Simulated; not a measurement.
**What DFT gives for CuF2**

```yaml
crystal:
  lattice:
    - [4.65693, 0.00000, 0.00000]
    - [0.00000, 4.65693, 0.00000]
    - [0.00000, 0.00000, 3.10237]
  atoms:
    - { symbol: Cu, position: [0.00000, 0.00000, 0.00000] }
    - { symbol: Cu, position: [0.50000, 0.50000, 0.50000] }
    - { symbol: F, position: [0.30350, 0.30350, 0.00000] }
    - { symbol: F, position: [0.19650, 0.80350, 0.50000] }
    - { symbol: F, position: [0.69650, 0.69650, 0.00000] }
    - { symbol: F, position: [0.80350, 0.19650, 0.50000] }
```

The numbers come from plane-wave PAW DFT: PBEsol, spin-orbit coupling, 420 eV, 4×4×6 Γ-centred k points, fermi-dirac occupations (width 0.0559 eV). Nothing was relaxed.

Magnetic state (reached from a saved solution, and it need not be the lowest): Cu1 along (0.97, -0.19, -0.17), Cu2 along (0.97, -0.19, -0.17).

**Question.** Are the atoms at rest?

**Answer.** Nearly at rest: the largest force is 0.031 eV/Å.

**Question.** What does the stress say?

**Answer.** The pressure is -0.4 GPa (compression positive), so with the atoms held at these fractions the cell is close to zero pressure.

**Question.** What happens at the Fermi level?

**Answer.** It is a metal, with about 2.9 states/eV a cell as the mean within 0.25 eV of the Fermi level, mostly Cu d (74 %) and F p (23 %).

**Question.** Is it stable against the elements?

**Answer.** -1.47 eV an atom against the elements' usual phases (free molecules for gases, crystals otherwise, with no correction for O₂ or N₂), so it is bound against them; other compounds may still compete. Relaxing would lower it.

Origin: a known structure type with other elements, at an estimated volume, so it need not be a known compound. Caveats: the k mesh is coarse if the cell is a metal; the SCF threshold is loose for a stress.

Time and hardware: the run behind this (6 atoms in its input) took 2.8 min of wall time on 2 threads (processor not recorded). The program was a development build.
